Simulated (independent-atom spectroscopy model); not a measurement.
Calculated thin-foil intensities (RBEB ionisation, xraylib yields and rates) for an ideal detector. Only a fixed set of main lines is modelled (Kα, Kβ; from Sc Lℓ, Lη, Lα, Lβ1-4,6,15, Lγ1-3; from Gd Mα and Mβ, which are rough), and Siegbahn partners within 80 eV are merged at their weighted mean. Lines under 0.5 % are left out. Conditions: 200 keV beam, spectrum up to 20 keV.

**Question.** Which composition gives this spectrum?

```tsv
energy (keV)	relative intensity
0.525	96.5
2.377	3.7
2.519	1.1
2.696	100.0
2.767	1.8
2.834	36.3
2.906	8.5
2.923	0.69
2.957	0.55
3.001	6.7
3.133	48.1
3.144	2.5
3.317	18.6
3.364	1.5
3.389	4.7
3.528	4.9
3.718	1.9
3.951	0.87
```

In this model the signal per atom, relative to the largest, is 0.483 for the peak at 0.525, 1.00 for the peak at 2.696, 0.962 for the peak at 3.133.

A. Cd₂Rh₂O₅
B. Cd₂RhO₃
C. Cd₂RhO₅
D. CdRh₂O₄

**Answer.** D. Assignments: 0.525 O Kα1,2, 2.377 Rh Lℓ, 2.519 Rh Lη, 2.696 Rh Lα1,2, 2.767 Cd Lℓ, 2.834 Rh Lβ1, 2.906 Rh Lβ3,4, 2.923 Rh Lβ6, 2.957 Cd Lη, 3.001 Rh Lβ2,15, 3.133 Cd Lα1,2, 3.144 Rh Lγ1, 3.317 Cd Lβ1, 3.364 Rh Lγ2,3, 3.389 Cd Lβ3,4, 3.528 Cd Lβ2,15, 3.718 Cd Lγ1, 3.951 Cd Lγ2,3. Intensity over signal per atom gives O 96.5/0.483 ≈ 200, Rh 100.0/1.00 ≈ 100, Cd 48.1/0.962 ≈ 50, in the ratio 4 : 2 : 1.
